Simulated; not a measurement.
The relaxed structure here is a generated cell of InSb: the first start was made by placing the elements on the sites of a structure type, and the end was not matched to a known phase here, so it may be hypothetical. Known forms of InSb include space group No. 216.

A relaxed structure of InSb. These are PBE (plane waves to 420 eV, PAW, scalar-relativistic) values and carry that method's errors.

```
CELL_PARAMETERS angstrom
      4.31318     0.00000     0.00000
     -2.15659     3.73533     0.00000
      0.00000     0.00000     3.75178
ATOMIC_POSITIONS crystal
  In 0.00000 0.00000 0.00000
  Sb 0.33333 0.66667 0.50000
```

Q: Find the space group and the Wyckoff positions (tolerance 0.01 Å).

A: Space group P-6m2 (No. 187); a = b = 4.3132 Å, c = 3.7518 Å, α = β = 90.00°, γ = 120.00°

```
atom  site  symmetry       x       y       z
----  ----  --------  ------  ------  ------
In      1a      -6m2  0.0000  0.0000  0.0000
Sb      1d      -6m2  0.3333  0.6667  0.5000
```

This is the AFLOW prototype AB_hP2_187_d_a (B_h, as in WC).

Q: Give the shortest distances between elements (the closest pairs, up to four, under 3.6 Å).

A: In–Sb 3.12 Å.

```json
{
  "volume_per_atom": "30.22 Å³",
  "band_gap": "zero (metallic)",
  "Density of states at the Fermi level": "about 0.44 states/eV/atom (0.05 eV Fermi–Dirac broadening, 13×13×12 k-mesh)"
}
```

No spin polarisation in the result.

The run could not lose the symmetry of its start, so the end can be a saddle point.

All atoms sit on sites fixed by symmetry, so only the cell could relax.
